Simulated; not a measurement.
## Straining TiRe

Computed with DFT PBEsol, scalar-relativistic, plane waves, PAW. (420 eV cutoff, 16×16×16 k-mesh, Gaussian smearing of 0.10 eV, no spin polarisation)

Starting point, cell and atoms relaxed:

```
Ti Re
1.0
     3.08344    0.00000    0.00000
     0.00000    3.08344    0.00000
     0.00000    0.00000    3.08344
Ti Re
1 1
Direct
  0.50000 0.50000 0.50000
  0.00000 0.00000 0.00000
```

Deformation: biaxial strain in the a-b plane, with the length and tilt of c and the atoms relaxed, all within the symmetry that the strain leaves. Energies are extrapolated to zero smearing.

Spin–orbit coupling is left out, which can shift energies with elements as heavy as these.

```tsv
strain (%)	ΔE (meV/atom)	a (Å)	b (Å)	c (Å)
-6.0	144.5	2.898	2.898	3.292
-4.0	61.7	2.960	2.960	3.213
-2.0	14.4	3.022	3.022	3.145
+0.0	0.0	3.083	3.083	3.083
+2.0	13.5	3.145	3.145	3.028
+4.0	51.6	3.207	3.207	2.977
+6.0	110.8	3.268	3.268	2.930
```

**Question.** What stiffness (1/V) d²E/dε² at zero strain does a cubic fit over all points give?

**Answer.** A cubic fit gives (1/V) d²E/dε² = 776 GPa at zero strain (twice the biaxial modulus).

**Question.** How does the free axis c answer a small strain?

**Answer.** Between the innermost points its strain is -0.95 times the applied one.

Wall times with 2 atoms in the input, where recorded: PBEsol single point, 3.8 s; PBEsol cell relaxation (6 runs), 56 to 75 s each. They ran on one thread of Arm Neoverse V2. Launch command: `dft run input.yaml --threads 1 --pin off --max-ram 2560MiB --backend cpu --events-out ev --progress --plain --runs-dir out`. This isn't a like-for-like benchmark. The hosts were shared with other jobs. The program was a development build.
